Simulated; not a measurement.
SnBi2O: balancing the decomposition

Method: DFT PBE, scalar-relativistic, plane waves, PAW. Settings: cutoff 420 eV, Γ-centred meshes spaced at most about 0.3 Å⁻¹, and about 0.25 Å⁻¹ or finer for metals (2π included), Gaussian smearing. No spin polarisation.

Formation energies are uncorrected and refer to the elements' standard structures at the same level (O₂ as a molecule). The references include grey tin.

All energies are static (0 K, no zero-point motion). Weakly bound directions are ill-defined at this level, which has no dispersion term (SnO P4/nmm). These runs have no spin–orbit coupling, which can matter for Bi.

A trial structure of SnBi2O (reached from: LaHBr2 type (P6_3/mmc); relaxed: space group P6_3/mmc (No. 194), a = 3.960 Å, c = 15.908 Å) has a formation energy of -0.287 eV/atom. At its composition the lowest mixture among the elements and 14 reference phases computed alike (others may be missing) consists of these:

| phase | source | ΔE_f (eV/atom) |
| --- | --- | --- |
| Bi (solid) | element | 0.000 |
| SnO (P4/nmm) | COD | -1.261 |

Question: Write the balanced decomposition and find its energy per atom, per formula unit and per mole of formula units.

Answer: Balancing Sn, Bi and O gives SnBi2O → 2 Bi + SnO. The left side holds 4 atoms, and the products take 2/4 (Bi) and 2/4 (SnO) of them. The mixture therefore lies at 2/4 × (0.000) + 2/4 × (-1.261) = -0.631 eV/atom. The reaction energy is -0.631 − (-0.287) = -0.344 eV/atom. Times 4 atoms that is -1.376 eV per SnBi2O, and times 96.485 it is -133 kJ per mole of SnBi2O. Decomposition is downhill, so the trial structure is unstable against this mixture.
